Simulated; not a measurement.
# Compounds of Ir: energies of formation from the elements

All-electron LAPW under PBE, scalar-relativistic, energies extrapolated to zero smearing, at cells relaxed on PAW files: NaIr (Pm-3m), a = 3.23 Å, b = 3.23 Å, c = 3.23 Å, α = 90.00°, β = 90.00°, γ = 90.00°; Sn₂Ir (Fm-3m), a = 6.43 Å, b = 6.43 Å, c = 6.43 Å, α = 90.00°, β = 90.00°, γ = 90.00°; GaIr (Pm-3m), a = 3.06 Å, b = 3.06 Å, c = 3.06 Å, α = 90.00°, β = 90.00°, γ = 90.00°; MnIr (P4/mmm), a = 2.66 Å, b = 2.66 Å, c = 3.66 Å, α = 90.00°, β = 90.00°, γ = 90.00°, 1.3 μB a cell; ZrIr (Pm-3m), a = 3.30 Å, b = 3.30 Å, c = 3.30 Å, α = 90.00°, β = 90.00°, γ = 90.00°.

The elements are taken as Ga alpha-Ga, Ir fcc, Mn AFM fct, Na bcc, Sn alpha-Sn, Zr hcp, by the same method, without zero-point or thermal terms. The structures needn't be the ground states, and some are hypothetical. Spin–orbit coupling is left out, and cells without a listed moment are non-magnetic or ran without spin. k spacings are 0.16 to 0.3 Å⁻¹, smearing 0.02 to 0.05 eV.

```csv
compound,ΔE LAPW (eV/atom),PAW − LAPW (meV/atom),V (Å³/atom),volume change by scalar relativity (%)
NaIr (Pm-3m),1.165,-0.8,16.87,-9.2
Sn₂Ir (Fm-3m),-0.268,0.5,22.21,-4.8
GaIr (Pm-3m),-0.361,-1.0,14.28,-7.1
MnIr (P4/mmm),?,0.8,12.93,–
ZrIr (Pm-3m),?,0.0,18.05,–
```

(1) Fill in "ΔE LAPW (eV/atom)" for the row "MnIr (P4/mmm)".

(2) What belongs in the row "ZrIr (Pm-3m)", column "ΔE LAPW (eV/atom)"?

Results:

(1) -0.161.

(2) -0.781.

Run times: 17 timed runs behind this (inputs of 2 to 3 atoms) needed 2.1 s to 5.4 min of wall time each (median 40 s), on 1 to 2 threads of various AMD EPYC and Arm Neoverse processors. Launch command of the longest: `dft run input.yaml --threads 1 --pin off --max-ram 3072MiB --backend cpu --events-out ev --progress --plain --runs-dir out`. The hosts were shared, and the program was a development build.
